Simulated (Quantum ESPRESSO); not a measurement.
# Band energies of SiO₂

```
SiO2
1.0
    4.91500     0.00000     0.00000
   -1.57282     6.87791     0.00000
   -1.50764    -3.42777     6.03493
O Si
8 4
Direct
  0.64160   0.99180   0.65420
  0.92660   0.30740   0.36450
  0.91580   0.96710   0.00340
  0.62350   0.89650   0.24970
  0.92710   0.70990   0.61030
  0.42490   0.63330   0.68390
  0.22210   0.05080   0.39750
  0.20320   0.64760   0.32120
  0.11580   0.56960   0.49360
  0.92230   0.05410   0.25420
  0.73170   0.82700   0.74280
  0.42230   0.89930   0.40250
```

norm-conserving PBEsol (Quantum ESPRESSO, 84 Ry, without SOC); path XΓY,LΓZ,NΓM,RΓ; energies in eV from the valence-band maximum.

```
k (1/Å)  point  band 28  band 29  band 30  band 31  band 32  band 33  band 34  band 35
-------  -----  -------  -------  -------  -------  -------  -------  -------  -------
0.00         X    -0.92    -0.71    -0.44    -0.20    -0.06     6.98     7.61     8.86
0.52         Γ    -0.92    -0.62    -0.46    -0.42     0.00     5.84     8.73     9.17
0.99              -0.85    -0.77    -0.67    -0.42    -0.20     7.06     8.93     9.12
1.22         Y    -0.86    -0.79    -0.68    -0.45    -0.28     8.00     8.31     9.26
1.22         L    -0.91    -0.79    -0.67    -0.41    -0.17     8.00     8.35     8.90
1.69              -0.90    -0.69    -0.53    -0.35    -0.09     6.19     8.80     9.17
1.93         Γ    -0.92    -0.62    -0.46    -0.42     0.00     5.84     8.73     9.17
2.11              -0.91    -0.66    -0.51    -0.37    -0.05     6.04     8.77     9.19
2.46              -0.98    -0.83    -0.55    -0.40    -0.17     7.34     8.85     8.95
2.64         Z    -0.91    -0.84    -0.67    -0.39    -0.16     8.00     8.35     8.97
2.64         N    -0.81    -0.77    -0.74    -0.41    -0.18     8.25     8.59     8.71
2.99              -0.89    -0.76    -0.57    -0.37    -0.17     7.28     8.67     8.82
3.34              -0.93    -0.67    -0.49    -0.38    -0.03     6.03     8.75     9.09
3.51         Γ    -0.92    -0.62    -0.46    -0.42     0.00     5.84     8.73     9.17
3.69              -0.92    -0.64    -0.45    -0.38    -0.01     6.02     8.67     8.94
4.04         M    -0.92    -0.66    -0.44    -0.24    -0.05     6.98     7.65     8.85
4.04         R    -1.03    -0.75    -0.34    -0.23    -0.07     7.16     7.50     8.89
4.21              -1.03    -0.74    -0.36    -0.28    -0.05     6.56     8.12     8.93
4.57         Γ    -0.92    -0.62    -0.46    -0.42     0.00     5.84     8.73     9.17
```

The PBEsol gap is direct, 5.84 eV at Γ.

Geometry of the Materials Project entry, not relaxed at this level.

This is not the ordinary phase of the substance.
